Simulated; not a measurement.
**Phonon spectrum of Sn3Se2S**

Theory: DFT PBE, scalar-relativistic, plane waves, PAW. Settings: 420 eV plane-wave cutoff, Γ-centred 12×12×4 mesh, fixed occupations. No spin polarisation. Phonons by linear response, acoustic sum rule imposed.

Relaxed structure:
```
CELL_PARAMETERS angstrom
4.23693 0.00000 0.00000
-2.11846 3.66929 0.00000
0.00000 0.00000 10.37066
ATOMIC_POSITIONS crystal
Sn 0.00000 0.00000 0.00000
Sn 0.33333 0.66667 0.65759
Sn 0.66667 0.33333 0.34241
Se 0.66667 0.33333 0.82883
Se 0.33333 0.66667 0.17117
S 0.00000 0.00000 0.50000
```

The cell was found from a structure generator's guess, not taken from experiment. Spin–orbit coupling is left out, which matters for heavy elements. The q mesh is coarse, so values between its points are rough.

Force constants from linear response on a 2×2×1 q mesh.

Path: Γ–M–K–Γ–A–L–H–A | L–M | H–K. Only the points of the 2×2×1 mesh were computed; the rest is interpolation, which is rough on so few points. At q = (0.000, 0.000, 0.000) a computed mode is imaginary, 40i cm⁻¹, so the cell is unstable at this level. Distance along the path (Å⁻¹), then the branches (cm⁻¹, negative for imaginary):
```
0.000  -40 -37 0 0 0 53 53 57 58 98 108 112 112 119 148 152 163 191
0.214  12 13 37 40 45 48 52 61 65 95 104 108 110 120 141 142 165 181
0.428  37 43 44 49 54 70 76 82 84 90 96 98 107 116 127 132 156 167
0.642  27 37 48 51 51 60 70 72 73 94 100 106 110 119 131 136 143 169
0.856  -20 6 16 56 57 58 59 65 66 83 102 111 115 122 137 141 142 171
0.980  19 22 28 54 55 61 62 68 71 84 101 110 114 120 134 140 140 168
1.103  30 47 49 50 53 66 69 77 84 88 98 107 110 115 126 137 139 160
1.227  35 45 46 63 69 69 76 89 95 95 99 102 106 107 117 135 137 149
1.351  36 44 44 69 69 71 90 90 93 98 98 101 107 107 110 136 139 139
1.598  41 45 48 60 60 70 83 84 96 99 99 101 104 111 112 129 144 154
1.845  32 42 43 56 64 66 89 90 91 92 98 100 105 106 123 129 152 162
2.092  -13 29 44 46 47 52 54 64 64 95 103 107 110 120 138 141 165 178
2.339  -40 -37 0 0 0 53 53 57 58 98 108 112 112 119 148 152 163 191
2.377  -39 -39 -2 -2 4 51 51 59 59 94 106 111 111 115 149 149 152 195
2.453  -30 -30 -4 -4 11 48 48 64 64 83 104 104 112 121 150 151 151 194
2.529  -14 -14 10 10 17 49 49 67 67 72 94 94 118 128 146 153 153 194
2.604  -13 -13 21 21 22 60 60 66 68 68 81 81 125 130 142 154 154 193
2.749  -9 8 24 27 37 64 65 68 70 71 78 78 127 128 138 153 156 190
2.963  30 40 42 46 58 59 70 78 80 86 90 91 117 120 128 139 160 172
3.177  42 44 50 53 56 63 69 83 84 96 99 102 106 112 124 132 144 170
3.391  33 36 44 48 64 64 66 67 83 88 93 96 99 110 137 141 144 175
3.560  34 38 39 44 63 64 67 67 83 86 93 94 100 107 138 142 145 174
3.684  36 42 45 54 62 65 68 73 87 91 95 97 101 108 131 139 143 168
3.807  40 47 51 58 59 66 77 82 93 95 100 101 104 108 120 135 138 156
3.931  44 46 50 61 62 64 89 91 98 100 103 103 105 107 107 135 136 143
4.116  44 50 51 58 62 64 78 96 98 99 100 102 104 108 112 132 140 145
4.363  46 48 52 54 62 63 77 92 97 97 99 101 103 104 117 129 148 156
4.611  36 37 47 50 57 65 76 79 86 90 91 93 113 117 126 135 160 166
4.858  4 8 25 29 40 63 65 68 71 72 78 79 127 128 137 152 157 189
4.981  34 37 40 41 63 64 66 67 83 85 93 94 100 107 139 142 146 175
5.057  33 33 40 43 56 64 67 68 75 88 94 96 104 112 137 143 145 175
5.133  22 25 39 47 47 65 66 68 69 83 100 102 108 121 134 143 144 173
5.208  -12 14 25 51 52 62 64 65 66 83 102 109 113 124 134 142 142 172
5.284  -20 6 16 56 57 58 59 65 66 83 102 111 115 122 137 141 142 171
5.322  45 45 49 63 63 63 93 93 96 102 102 104 105 105 106 136 138 138
5.398  45 45 45 64 64 66 92 92 95 101 101 103 106 106 108 136 138 138
5.473  40 44 44 67 67 69 91 91 94 99 99 102 106 106 109 136 139 139
5.549  37 44 44 69 69 71 90 90 93 99 99 101 107 107 110 136 139 139
```

Cost: the PBE phonon run behind this took 14 min of wall time on 4 threads of Intel Xeon 6975P-C (Granite Rapids), with a peak memory of 7.5 GiB. Launch command: `dft run input.yaml --threads 4 --pin off --max-ram 8192MiB --backend cpu --events-out ev --progress --plain --runs-dir out`. The host was shared, and the program was a development build.
